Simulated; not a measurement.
Input file for the program:

Input:
```yaml
crystal:
  lattice:
    - [2.1634352506, 1.2490599243, 3.6844517306]
    - [-2.1634352506, 1.2490599243, 3.6844517306]
    - [0.0, -2.4981198486, 3.6844517306]
  atoms:
    - { symbol: Sb, position: [0.235239926, 0.235239926, 0.235239926] }
    - { symbol: Sb, position: [0.764760074, 0.764760074, 0.764760074] }
kpoints:
  mp_grid: { grid: [12, 12, 12] }
basis: { xc_grid: 2 }
hamiltonian:
  xc: pbesol
  pseudopotentials: { paw: { folder: ./paw }, kind: paw }
scf:
  occupations: { method: gaussian, width: 0.05 }
relax:
  f_tol: 0.01
  max_steps: 60
  cell: { stress_tol: 0.008 }
output: { eigenvalues: true }
```

Output (shortened):

```
Pseudopotential: Sb, paw, valence charge 15
Functional definition: PBEsol
Crystal: 2 atoms, lattice volume = 59.738 Å³
Basis set: ecut = 420 eV, 1183 PW (Γ), exchange–correlation on 60×60×60 points (8 copies of the dense FFT grid, shifted against one another)
Bands: 19, of which v1, the nominal top of the filled ones, is band 15 counted from 1 (14 counted from 0)
Symmetry: 12 space group operations
Space group: R-3m (ITA 166), of the structure as read, at distance tolerance 3.9e-5 Å
k-points: 189 of 1728
SCF 1 converged in 6 iterations: F = -12816.326974 eV  dr2 = 4.91e-8
relax step   1: F+E_penalty+E_count = -12816.32697421 eV  Δ(F+E_penalty+E_count) = +0.000e0 eV  max|allowed force component| = 4.179e-2 eV/Å  Δτ_max = 0.0000 Å  P = +0.024 GPa  Ω = 59.738 Å³  (6 SCF iters, dr2 threshold 1.00e-7 eV, accepted)
Crystal: 2 atoms, lattice volume = 59.696 Å³
SCF 2 converged in 6 iterations: F = -12816.327056 eV  dr2 = 7.42e-12
relax step   2: F+E_penalty+E_count = -12816.32705561 eV  Δ(F+E_penalty+E_count) = -8.140e-5 eV  max|allowed force component| = 3.470e-2 eV/Å  Δτ_max = 0.0079 Å  P = -0.096 GPa  Ω = 59.696 Å³  energy of the carried Pulay correction = +4.424e-6 eV  (6 SCF …
Crystal: 2 atoms, lattice volume = 59.669 Å³
SCF 3 converged in 6 iterations: F = -12816.327220 eV  dr2 = 1.17e-12
relax step   3: F+E_penalty+E_count = -12816.32722008 eV  Δ(F+E_penalty+E_count) = -1.645e-4 eV  max|allowed force component| = 7.262e-4 eV/Å  Δτ_max = 0.0033 Å  P = -0.002 GPa  Ω = 59.669 Å³  energy of the carried Pulay correction = +7.265e-6 eV  (6 SCF …
Crystal: 2 atoms, lattice volume = 59.666 Å³
SCF 4 converged in 7 iterations: F = -12816.327221 eV  dr2 = 8.41e-16
relax step   4: F+E_penalty+E_count = -12816.32722091 eV  Δ(F+E_penalty+E_count) = -8.247e-7 eV  max|allowed force component| = 4.823e-4 eV/Å  Δτ_max = 0.0001 Å  P = -0.002 GPa  Ω = 59.666 Å³  energy of the carried Pulay correction = +7.574e-6 eV  (7 SCF …
Crystal: 2 atoms, lattice volume = 59.666 Å³
SCF 5 converged in 11 iterations: F = -12816.327213 eV  dr2 = 1.43e-17
relax step   5: F+E_penalty+E_count = -12816.32721314 eV  Δ(F+E_penalty+E_count) = +7.761e-6 eV  max|allowed force component| = 4.834e-4 eV/Å  Δτ_max = 0.0000 Å  P = -0.002 GPa  Ω = 59.666 Å³  stress off target by 5.80e-3 GPa  SCF on the basis re-selected at …
SCF converged after 11 iterations
Stability not checked: this state was not tested for a lower state beside it, because too few of the mixer's solves of this state at the end of the SCF gave a …
Free energy (F): -12816.327213 eV
Harris-Foulkes:  -12816.327213 eV  (|F-HF|=1.82e-12)
Internal energy: -12816.327087 eV  (E = F + TS)
E sigma→0 (E₀):  -12816.327150 eV
Entropy (-TS):   -0.000126 eV (-0.063 meV/atom)
Fermi energy:    10.262386 eV
--- Per-component energies (eV) ---
  E_band       = -329.740131
  E_kinetic    = 326.154230
  E_local      = -3141.478665  (includes V_loc(G=0)·N_el)
  E_nonlocal   = 782.524961
  E_hartree    = 1299.388696
  E_xc         = -196.714758
  E_vxc        = -181.946750  (∫ρ·V_xc dr)
  E_paw        = -8934.981842  (= ΣΔE_a)
  E_vpaw       = -713.771568  (= ΣTr[D̂ρ^β])
  E_aug_tail   = 0.000269  (compensation charges beyond the density's cutoff)
  E_ewald      = -2951.883687
  E_core_change = 0.663710  (= ΣΔE_core)
  E_smearing   = -0.000126  (= −TS)
  E_closure    = 0.000000  (closes the sum)
  Σ components = -12816.327213   (vs F -12816.327213, Δ=0.00e0)
--- Forces (eV/Å), atoms counted from 1 ---
  atom   1  Sb     0.00000000     0.00000000     0.00048339
  atom   2  Sb     0.00000000     0.00000000    -0.00048339
  max |Σ_I F_I| component: 1.85e-17 eV/Å
--- Stress (GPa, compression-positive) ---
        0.000078       0.000000       0.000000
        0.000000       0.000078       0.000000
        0.000000       0.000000      -0.005797
  P = ⅓ Tr σ = -0.0019 GPa (-0.019 kbar)
--- Band table (eV; the first three rows and the last of 189) ---
  k-point 0: bands = ["-19.0426", "-19.0426", "-18.9531", "-18.9531", "-18.9325", "-18.8407", "-18.8407", "-18.8353", "-18.7594", "-18.7594", "-2.4461", "5.5594", "8.3411", "8.4973", "8.4973", "12.6192", "13.1160", "13.1160", "15.3086"]
  k-point 1: bands = ["-19.0394", "-19.0385", "-18.9516", "-18.9509", "-18.9306", "-18.8425", "-18.8420", "-18.8371", "-18.7636", "-18.7628", "-2.3690", "5.1877", "8.3649", "8.4875", "8.6707", "12.5331", "12.8891", "12.8939", "14.9932"]
  k-point 2: bands = ["-19.0301", "-19.0264", "-18.9475", "-18.9443", "-18.9253", "-18.8479", "-18.8466", "-18.8418", "-18.7757", "-18.7726", "-2.1385", "4.3310", "8.3843", "8.4684", "9.0197", "12.1717", "12.3423", "12.3521", "14.8369"]
  k-point 188: bands = ["-18.9825", "-18.9825", "-18.9303", "-18.9303", "-18.9073", "-18.8584", "-18.8579", "-18.8579", "-18.8243", "-18.8243", "-0.7118", "1.1609", "9.0490", "9.0490", "9.8273", "10.2773", "10.2773", "11.2363", "17.5603"]
--- Relaxed structure (4 steps of the walk, 4 accepted, 1 SCFs on fresh bases) ---
  F+E_penalty+E_count = -12816.32721314 eV   max|allowed force component| = 4.834e-4 eV/Å   (the final SCF, on the basis selected at the relaxed cell)
  cell:  # Å, volume = 59.6658 Å³
    - [2.1609353937154947, 1.2476166312630312, 3.6885124448417033]
    - [-2.1609353937154947, 1.2476166312630312, 3.6885124448417033]
    - [0.0, -2.4952332625260625, 3.6885124448417033]
  atoms:
    - { symbol: Sb, position: [0.23566275749238588, 0.23566275749238588, 0.23566275749238588] }
    - { symbol: Sb, position: [0.764337242507614, 0.764337242507614, 0.764337242507614] }
```

Cost: roughly 60 core-seconds on shared cores.

The PBEsol relaxation kept the symmetry of its start. Spin–orbit coupling is left out wherever it is not named.

Potentials: the earlier of the program's two PAW sets. The files were generated under PBE; for other functionals the program regenerates the frozen cores, and for LDA and PBEsol the local potential too.

The program is a plane-wave DFT code.
